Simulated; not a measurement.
## Be2CdS3 and its competing phases

Computed with DFT PBE, scalar-relativistic, plane waves, PAW. All cells share a 420 eV cutoff and Γ-centred k meshes spaced about 0.3 Å⁻¹ or finer (0.25 for metals, 2π included). No spin polarisation.

Formation energies are uncorrected and refer to the elements' standard structures at the same level.

Temperature and zero-point effects are left out. The reference form of S is held partly by dispersion forces, which this level lacks.

The competitors are the elements and 3 reference phases of this chemical system (from databases or known types: BeS, CdS, CdS2), relaxed at the same level; other known phases may be missing.

The candidate was reached from: a cell proposed by chemical analogy.

```cif
data_structure
_symmetry_space_group_name_H-M 'Cmc2_1'
_symmetry_Int_Tables_number 36
_cell_length_a 11.0390
_cell_length_b 6.3833
_cell_length_c 5.9728
_cell_angle_alpha 90.000
_cell_angle_beta 90.000
_cell_angle_gamma 90.000
_cell_volume 420.88
loop_
_atom_site_label
_atom_site_type_symbol
_atom_site_symmetry_multiplicity
_atom_site_Wyckoff_symbol
_atom_site_fract_x
_atom_site_fract_y
_atom_site_fract_z
_atom_site_occupancy
Be1 Be 8 b 0.32694 0.15857 0.49549 1
Cd1 Cd 4 a 0.50000 0.67837 0.50073 1
S1 S 8 b 0.69255 0.85603 0.63875 1
S2 S 4 a 0.50000 0.28346 0.57578 1
```

The lowest competing mixture at this composition:

```tsv
phase	space group	source	share of atoms	ΔE_f (eV/atom)
BeS	F-43m (No. 216)	COD	0.6667	-1.070
CdS	P6_3mc (No. 186)	COD	0.3333	-0.660
```

Task: What are the hull's energy here, the candidate's formation energy and its margin?

Result: The hull lies at -0.933 eV/atom, the weighted sum of the last column. The candidate has -0.900 eV/atom, which is 33 meV/atom above it (34 meV/atom from unrounded values). The candidate matches no cell in the subsets of the Crystallography Open Database and the Materials Project at hand. That margin is within the range where metastable phases are often made. Phonons aren't part of this comparison.
